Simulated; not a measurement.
Crystals of one structure type (diamond) and one family of elements, relaxed and computed with DFT-PBE with PAW potentials.

```json
[
 {"crystal": "Ru", "V (Å³/atom)": "20.28", "B₀ by P(V) fit (GPa)": "163"},
 {"crystal": "Rh", "V (Å³/atom)": "20.93", "B₀ by P(V) fit (GPa)": "129"},
 {"crystal": "Pd", "V (Å³/atom)": "24.49", "B₀ by P(V) fit (GPa)": "66.3"},
 {"crystal": "Nb", "V (Å³/atom)": "25.72", "B₀ by P(V) fit (GPa)": "67.0"},
 {"crystal": "Ag", "V (Å³/atom)": "30.03", "B₀ by P(V) fit (GPa)": "30.4"},
 {"crystal": "Zr", "V (Å³/atom)": "30.91", "B₀ by P(V) fit (GPa)": "?"},
 {"crystal": "Y", "V (Å³/atom)": "43.65", "B₀ by P(V) fit (GPa)": "9.8"}
]
```

Problem. Fit a straight line to ln B₀ against ln V and predict the withheld value.

Solution. Least squares on the 6 shown rows: ln B₀ = -3.63 × ln V + (15.911), with a scatter of 10 %. For Zr this gives 31.7. The run itself gave 36.8, somewhat further from the line than the typical scatter. Ag, which is in the fit, lies about as far off on the other side, so this miss alone doesn't mark Zr as a special case.

Typed or built starts, not in the databases checked: Ru, diamond; Rh, diamond; Pd, diamond; Nb, diamond; Ag, diamond; Zr, diamond; Y, diamond. Not the usual ambient phase: Ru, diamond; Rh, diamond; Pd, diamond; Nb, diamond; Ag, diamond; Zr, diamond; Y, diamond. Began spin-polarised and lost the moments: Ru, diamond; Rh, diamond. All cells were relaxed under the symmetry of their starts (and spin orders); stability against distortions was not tested throughout. Rows with no word on spin ran without spin polarisation. Spin–orbit coupling is left out wherever it is not named.

Potentials: the later of the program's two PAW sets.
